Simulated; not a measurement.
NbSnSe:
```
CELL_PARAMETERS angstrom
      3.88524     0.00000     0.00000
      0.00000     3.88524     0.00000
      0.00000     0.00000     7.92278
ATOMIC_POSITIONS crystal
  Nb 0.00000 0.50000 0.72282
  Nb 0.50000 0.00000 0.27718
  Sn 0.00000 0.00000 0.00000
  Sn 0.50000 0.50000 0.00000
  Se 0.50000 0.00000 0.61998
  Se 0.00000 0.50000 0.38002
```

Relaxed with PBEsol. Special points in fractions of this cell's reciprocal vectors: Γ (0.000, 0.000, 0.000); X (0.000, 0.500, 0.000); M (0.500, 0.500, 0.000); Z (0.000, 0.000, 0.500); R (0.000, 0.500, 0.500); A (0.500, 0.500, 0.500).

Task: List the band energies nearest the Fermi level at these points for DFT-PBEsol with spin–orbit coupling with PAW potentials.

Result: In eV from the Fermi level; about four levels below and three above (degenerate sets whole), none deeper than 8.9 eV; … stands for higher levels left out; points with the same levels are listed once.

```tsv
k	below	above
Γ	-0.16 -0.16 -0.08 -0.08	0.33 0.33 …
X	-0.07 -0.07 -0.07 -0.07	1.08 1.08 1.08 1.08
M	-2.42 -2.42 -2.42 -2.42	0.87 0.87 0.87 0.87
Z	-0.32 -0.32 -0.15 -0.15	0.16 0.16 0.18 0.18
R	-0.94 -0.94 -0.94 -0.94	0.25 0.25 0.25 0.25
A	-2.86 -2.86 -2.86 -2.86	0.57 0.57 0.57 0.57
```

Space group P4/nmm. The start of the workflow was typed in or built on a structure type; neither database checked (COD, Materials Project) lists it. Whether it is the stable phase at ambient conditions was not checked. Symmetry was held in the PBEsol relaxation; its stability against distortions is not shown here. The workflow began spin-polarised and lost its moments. The volume moved by -19 % from the start of the relaxation.

Potentials: the earlier of the program's two PAW sets. The files were generated under PBE; for other functionals the program regenerates the frozen cores, and for LDA and PBEsol the local potential too.
